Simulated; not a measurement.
Stress against strain in Sc

```xyz
2
Lattice="3.3088 0.0000 0.0000 -1.6544 2.8655 0.0000 0.0000 0.0000 5.2680" Properties=species:S:1:pos:R:3 pbc="T T T"
Sc    0.0000    1.9103    1.3170
Sc    1.6544    0.9552    3.9510
```

Atom numbers follow the list: Sc1, Sc2.

Conventional cell: a = 3.309 Å, b = 3.309 Å, c = 5.268 Å, α = 90.00°, β = 90.00°, γ = 120.00°. Sc (atom 1) has 12 Sc at 3.25 to 3.31 Å as nearest neighbours.

The cell comes from COD entry 9011704, which wasn't checked; take it as a given geometry.

All numbers below come from an electronic-structure code, DFT, LDA, all-electron LAPW, scalar-relativistic.

Settings: a Γ-centred 13×13×7 k mesh, Fermi–Dirac smearing of 0.03 eV, basis error target 0.5 meV/atom, no spin polarisation.

The strain is applied along the Cartesian axes of the cell as listed (the other components stay zero). Fractional coordinates are held (clamped ions).

σ is the change of stress from the unstrained cell, whose pressure is -5.29 GPa (positive in compression); in σ tension is positive, so slopes are stress–strain coefficients at that pressure. In a metal the k mesh adds noise.

Only quantities that a quadratic follows smoothly over the whole series are listed; rougher ones are left out.

| εzz | σzz (GPa) | σxx (GPa) |
| --- | --- | --- |
| -0.0200 | -1.60 | -0.49 |
| -0.0100 | -0.80 | -0.23 |
| 0.0000 | 0.00 | 0.00 |
| 0.0200 | 1.59 | 0.37 |

Q: Fit the series and read off the stiffness at zero strain.

A: Least-squares fits y = p0 + p1 x + p2 x² to the rows give σzz (GPa): p1 = 79.8, p2 = -11; σxx (GPa): p1 = 21.5, p2 = -150. So C33 = 80 GPa and C13 = 22 GPa, for these axes.

Q: One run, at εzz = 0.0100, is withheld. Predict its row.

A: The fits give 0.80, 0.20; the run gave 0.84, 0.19.

Timing: 5 timed runs behind this (inputs of 2 atoms) needed 5.5 to 20 s of wall time each (median 6.7 s), on one thread of Arm Neoverse V1 or Intel Xeon 6975P-C (Granite Rapids). Launch command: `dft run input.yaml --threads 1 --pin off --max-ram 3072MiB --backend cpu --events-out ev --progress --plain --runs-dir out`. The hosts were shared, so the times are rough. The program was a development build.
